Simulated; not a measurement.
MgS (rock salt), relaxed with r²SCAN (plane waves, PAW): a = b = c = 5.2052 Å, α = β = γ = 90.00°.

```
Property                              Value
------------------------------------  -----
gap (eV)                               3.47
ΔH_f (eV/atom)                        -1.67
B₀ by P(V) fit (GPa)                   79.8
K_Hill (GPa)                           79.8
G_Hill (GPa)                           57.5
ε∞                                     4.89
ε0                                     14.4
highest Γ mode, no LO–TO term (cm⁻¹)    237
electron conductivity mass (mₑ)        0.35
Θ_D (K)                                 588
```

The same phase is relaxed and computed with LDA in the same code. What are the cell and these values now?

a = 5.129 Å, b = 5.129 Å, c = 5.129 Å, α = 90.00°, β = 90.00°, γ = 90.00°.

- gap (eV): 2.65
- ΔH_f (eV/atom): -1.54
- B₀ by P(V) fit (GPa): 83.1
- K_Hill (GPa): 83.2
- G_Hill (GPa): 58.2
- ε∞: 5.58
- ε0: 14.4
- highest Γ mode, no LO–TO term (cm⁻¹): 252
- electron conductivity mass (mₑ): 0.34
- Θ_D (K): 588

All cells were relaxed under the symmetry of their starts (and spin orders); stability against distortions was not tested throughout.

Potentials: the earlier of the program's two PAW sets. The files were generated under PBE; for other functionals the program regenerates the frozen cores, and for LDA and PBEsol the local potential too.

The program is a plane-wave DFT code.

Formation energies count from the lowest solids of the elements computed at the same level, not from gases.
